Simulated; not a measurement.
Raman lines of transverse zone-centre modes from LDA in a plane-wave PAW code:

ω (cm⁻¹): 156 (m), 177 (vw), 183 (w), 220 (vs), 294 (vw), 484 (w), 511 (s)

Question: Pick the material that matches.
A. TiO2, anatase
B. Mo2N, anti-anatase
C. BaTiO3, R3m (Ba on 3a, Ti on 3a, O on 9b)

Answer: C, BaTiO3, R3m (Ba on 3a, Ti on 3a, O on 9b)

This is a known low-temperature phase of the composition, computed here at zero pressure and temperature. The LDA relaxation kept the symmetry of its start; of distortions, only those at the zone centre were tested. The run is not spin-polarised. Scalar-relativistic: spin–orbit coupling is off unless named, which matters more the heavier the elements.

Potentials: the earlier of the program's two PAW sets. The files were generated under PBE; for other functionals the program regenerates the frozen cores, and for LDA and PBEsol the local potential too.
